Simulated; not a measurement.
SrTe:
```
SrTe
1.0
    0.00000     3.35291     3.35291
    3.35291     0.00000     3.35291
    3.35291     3.35291     0.00000
Sr Te
1 1
Direct
  0.00000   0.00000   0.00000
  0.50000   0.50000   0.50000
```

Relaxed with r²SCAN. Special points in fractions of this cell's reciprocal vectors: Γ (0.000, 0.000, 0.000); X (0.500, 0.000, 0.500); U (0.625, 0.250, 0.625); K (0.375, 0.375, 0.750); L (0.500, 0.500, 0.500); W (0.500, 0.250, 0.750).

**Question.** List the band energies nearest the valence-band maximum at these points for plane-wave PAW r²SCAN.

**Answer.** In eV from the valence-band maximum; about four levels below and three above (degenerate sets whole), none deeper than 8.9 eV; points with the same levels are listed once.

```csv
k,below,above
Γ,0.00 0.00 0.00,3.52 3.77 3.77 3.77
X,-1.96 -0.74 -0.74,2.17 4.53 5.37
U,-1.76 -1.69 -0.93,3.28 5.52 6.06
L,-2.75 -1.05 -1.05,4.37 5.74 5.92 5.92
W,-1.54 -1.54 -1.46,4.42 4.42 5.06
```

Space group Fm-3m (rock salt). The cell was relaxed with r²SCAN under the symmetry of its start. Spin–orbit coupling is left out wherever it is not named.

Potentials: the later of the program's two PAW sets.
